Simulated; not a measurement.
Ga in space group P6/mmm (No. 191; Ga on 2c) at seven volumes, PBEsol in a plane-wave PAW code, shape and atoms relaxed at each. One row is withheld.

| V (Å³/atom) | P (GPa) |
|---|---|
| 20.265 | 5.61 |
| 20.933 | 3.44 |
| 21.601 | 1.60 |
| 22.270 | 0.00 |
| 22.938 | ? |
| 23.606 | -2.50 |
| 24.274 | -3.45 |

Task: Fit the shown pressures and predict the withheld one.

Result: Third-order Birch–Murnaghan: P = (3/2)B₀(x^(7/2) − x^(5/2))[1 + (3/4)(B′ − 4)(x − 1)] with x = (V₀/V)^(2/3). Least squares on the six rows gives V₀ = 22.273 Å³/atom, B₀ = 48.44 GPa, B′ = 4.31. At V = 22.938, x = 0.9806 and P = -1.34 GPa. The run itself gave -1.35 GPa.

The cell is a constructed one: a structure type filled with these elements; neither database checked (COD, Materials Project) lists it. It is not the phase usual at ambient conditions (space group No. 64). It began as the lonsdaleite type (P6₃/mmc), whose buckled layers went flat on relaxation, which raised the symmetry to P6/mmm. At this level the phase is dynamically unstable (imaginary phonons).

Potentials: the earlier of the program's two PAW sets. The files were generated under PBE; for other functionals the program regenerates the frozen cores, and for LDA and PBEsol the local potential too.
